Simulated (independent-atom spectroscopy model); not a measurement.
Calculated for a thin film: kinematic factor at the mean atomic weight, Rutherford cross section in the laboratory frame with L'Ecuyer screening, area = atoms × cross section. Energy loss, isotope splitting and nuclear resonances are left out, resolution is ideal, and atoms about as light as the ion give no peak. Conditions: 2 MeV ⁴He ions, scattering angle 170°.

Q: Which composition gives this spectrum?

```csv
energy (keV),relative intensity
147,1.0
725,51.0
1194,56.2
1525,100.0
```

In this model the signal per atom, relative to the largest, is 0.00523 for the peak at 147, 0.0728 for the peak at 725, 0.281 for the peak at 1194, 1.00 for the peak at 1525.

A. LiNiPO₄
B. Li₂NiP₂O₇
C. Li₂NiP₄O₁₂
D. LiNiP₂O₇

A: B. Assignments: 147 Li, 725 O, 1194 P, 1525 Ni. Intensity over signal per atom gives Li 1.0/0.00523 ≈ 200, O 51.0/0.0728 ≈ 700, P 56.2/0.281 ≈ 200, Ni 100.0/1.00 ≈ 100, in the ratio 2 : 7 : 2 : 1.
